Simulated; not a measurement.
A starting guess for Sc2B2P:

```yaml
crystal:
  lattice:
    - [3.07461, 0.00000, 0.00000]
    - [-1.53730, 2.66269, 0.00000]
    - [0.00000, 0.00000, 7.92370]
  atoms:
    - { symbol: Sc, position: [0.33333, 0.66667, 0.69940] }
    - { symbol: Sc, position: [0.33333, 0.66667, 0.30060] }
    - { symbol: P, position: [0.00000, 0.00000, 0.00000] }
    - { symbol: B, position: [0.00000, 0.00000, 0.50000] }
    - { symbol: B, position: [0.66667, 0.33333, 0.50000] }
```

**Question.** What pressure and largest force component does the unnamed program at the PBE level (PAW) find here?

**Answer.** 7.7 GPa and 2.98 eV/Å.

**Question.** Cell and atoms are relaxed under the start's symmetry. What changes?

**Answer.** The volume grows by 0.8 % and the energy changes by -191 meV/atom; space group P-6m2. Structure at the end of this first relaxation, on a coarse k-mesh:
```yaml
crystal:
  lattice:
    - [3.22926, 0.00000, 0.00000]
    - [-1.61463, 2.79662, 0.00000]
    - [0.00000, 0.00000, 7.24266]
  atoms:
    - { symbol: Sc, position: [0.33333, 0.66667, 0.73776] }
    - { symbol: Sc, position: [0.33333, 0.66667, 0.26224] }
    - { symbol: P, position: [0.00000, 0.00000, 0.00000] }
    - { symbol: B, position: [0.00000, 0.00000, 0.50000] }
    - { symbol: B, position: [0.66667, 0.33333, 0.50000] }
```

The start of the workflow was typed in or built on a structure type; neither database checked (COD, Materials Project) lists it. Whether it is the stable phase at ambient conditions was not checked. The PBE relaxation kept the symmetry of its start; its stability against distortions is not shown here. No spin polarisation was allowed.

Potentials: the earlier of the program's two PAW sets.
